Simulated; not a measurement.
Ti (P6/mmm) was relaxed and computed twice (plane waves, PAW), once with LDA and once with PBEsol.

|  | run 1 | run 2 |
|---|---|---|
| cell | a = 4.4510 Å, b = 4.4510 Å, c = 2.7704 Å, α = 90.00°, β = 90.00°, γ = 120.00° | a = b = 4.514 Å, c = 2.799 Å, α = β = 90.00°, γ = 120.00° |
| B₀ by P(V) fit (GPa) | 128 | 120 |
| K_Hill (GPa) | 128 | 120 |
| G_Hill (GPa) | 59.6 | 62.1 |
| highest Γ mode, no LO–TO term (cm⁻¹) | 223 | 222 |
| Θ_D (K) | 456 | 467 |

Which run used which functional?

Run 1 is LDA, run 2 is PBEsol.

Not the usual ambient phase: Ti, P6/mmm (Ti on 1a, Ti on 2d). All cells were relaxed under the symmetry of their starts (and spin orders); stability against distortions was not tested throughout. Rows with no word on spin ran without spin polarisation.

Potentials: the earlier of the program's two PAW sets. The files were generated under PBE; for other functionals the program regenerates the frozen cores, and for LDA and PBEsol the local potential too.

The program is a plane-wave DFT code.
